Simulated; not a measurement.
**NMR crystallography of Ba5LiNb4O15: given against relaxed positions**

Start: an entry of the Crystallography Open Database (COD), atoms as given.

Space group R-3m:H (No. 166); a = 5.8012, c = 35.6750 Å, γ = 120.00°.

| site | Wyckoff | site symmetry | x | y | z |
| --- | --- | --- | --- | --- | --- |
| Ba1 | 6c | 3m | 0.0000 | 0.0000 | 0.6990 |
| Ba3 | 6c | 3m | 0.0000 | 0.0000 | 0.0979 |
| Ba5 | 3b | -3m | 0.0000 | 0.0000 | 0.5000 |
| Li | 3a | -3m | 0.0000 | 0.0000 | 0.0000 |
| Nb7 | 6c | 3m | 0.0000 | 0.0000 | 0.3979 |
| Nb9 | 6c | 3m | 0.0000 | 0.0000 | 0.8001 |
| O11 | 18h | .m | 0.8387 | 0.6773 | 0.3704 |
| O17 | 18h | .m | 0.1669 | 0.8331 | 0.4354 |
| O23 | 9d | .2/m | 0.8333 | 0.6667 | 0.1667 |

One atom of each set is listed; the run and its k-mesh use a cell of 25 atoms with edges of 12.35, 12.35, 12.35 Å.

The numbers come from a DFT calculation (PBE, plane waves and PAW, scalar-relativistic, 420 eV cutoff, Γ-centred 7×7×7 k-points, Fermi–Dirac smearing 0.05 eV).

The largest force at the start is 0.60 eV/Å. Relaxing the ions at fixed cell moves them by 0.054 Å at most (atom 4, Ba) and 0.023 Å rms. End positions:

Ba1 (0.0000, 0.0000, 0.6977)
Ba3 (0.0000, 0.0000, 0.0964)
Ba5 (0.0000, 0.0000, 0.5000)
Li (0.0000, 0.0000, 0.0000)
Nb7 (0.0000, 0.0000, 0.3977)
Nb9 (0.0000, 0.0000, 0.8002)
O11 (0.8395, 0.6791, 0.3699)
O17 (0.1681, 0.8319, 0.4355)
O23 (0.8333, 0.6667, 0.1667)

```csv
site,moved (Å),first shell before,first shell after,V_zz before (10²¹ V/m²),η before
Ba1,0.044,12 O at 2.91–3.00 Å,12 O at 2.90–3.03 Å,4.16,0.00
Ba3,0.054,12 O at 2.77–2.97 Å,12 O at 2.75–3.01 Å,-2.16,0.00
Ba5,0.000,12 O at 2.85–2.90 Å,12 O at 2.86–2.90 Å,-3.18,0.00
Li,0.000,6 O at 2.18 Å,6 O at 2.17 Å,-0.046,0.00
Nb7,0.009,6 O at 1.89–2.15 Å,6 O at 1.89–2.16 Å,1.76,0.00
Nb9,0.005,6 O at 2.01–2.05 Å,6 O at 2.00–2.05 Å,1.20,0.00
O11,0.022,"1 Nb at 1.89 Å, 1 Li at 2.18 Å, angle 174°","1 Nb at 1.89 Å, 1 Li at 2.17 Å, angle 175°",-1.86,0.25
O17,0.012,"2 Nb at 2.01–2.15 Å, angle 175°","2 Nb at 2.00–2.16 Å, angle 175°",1.23,0.06
O23,0.000,"2 Nb at 2.05 Å, angle 180°","2 Nb at 2.05 Å, angle 180°",1.18,0.15
```

Q: How do the gradients change?

A: 

```csv
site,V_zz after,η after,change of V_zz
Ba1,2.96,0.00,-1.20
Ba3,-1.56,0.00,+0.60
Ba5,-2.58,0.00,+0.60
Li,-0.030,0.00,+0.02
Nb7,1.11,0.00,-0.65
Nb9,1.17,0.00,-0.03
O11,-1.68,0.19,+0.18
O17,1.19,0.06,-0.04
O23,1.05,0.15,-0.13
```

The largest change of V_zz is on Ba1, from 4.16 to 2.96. In per cent, |V_zz| changes by -29 to -19 on Ba (all sites that start above 2).

The run finds no gap above 0.1 eV (a metal, or nearly one), so the gradients can move by 10 % or more with the k-mesh. Without spin–orbit coupling (the program notes it for Ba and Nb) the gradients can shift by some per cent, and by up to a factor of two, as the program warns. Semilocal functionals can leave a metal where correlation in the d or f shell opens a gap in the real compound, and that would change the values at and beside Nb.

Run times: of two timed runs behind this (inputs of 25 atoms), the shorter took 2.9 min of wall time and the longer 12 min, on 2 threads of Arm Neoverse N1. Launch command: `dft run input.yaml --threads 2 --pin off --max-ram 5120MiB --backend cpu --events-out ev --progress --plain --runs-dir out`. The hosts were shared, and the program was a development build.
